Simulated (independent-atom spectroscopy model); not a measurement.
Calculated for a thin film: kinematic factor at the mean atomic weight, Rutherford cross section in the laboratory frame with L'Ecuyer screening, area = atoms × cross section. Energy loss, isotope splitting and nuclear resonances are left out, resolution is ideal, and atoms about as light as the ion give no peak. Conditions: 3 MeV ⁷Li ions, scattering angle 150°.

Question: Which composition gives this spectrum?

```csv
energy (keV),relative intensity
515,15.9
1858,73.1
1983,74.2
2488,100.0
```

In this model the signal per atom, relative to the largest, is 0.0133 for the peak at 515, 0.183 for the peak at 1858, 0.247 for the peak at 1983, 1.00 for the peak at 2488.

A. CeMn₄Cu₃O₁₂
B. Ce₂Mn₄CuO₁₂
C. Ce₂Mn₄Cu₃O₁₄
D. Ce₂Mn₄Cu₃O₁₂

Answer: A. Assignments: 515 O, 1858 Mn, 1983 Cu, 2488 Ce. Intensity over signal per atom gives O 15.9/0.0133 ≈ 1200, Mn 73.1/0.183 ≈ 400, Cu 74.2/0.247 ≈ 300, Ce 100.0/1.00 ≈ 100, in the ratio 12 : 4 : 3 : 1.
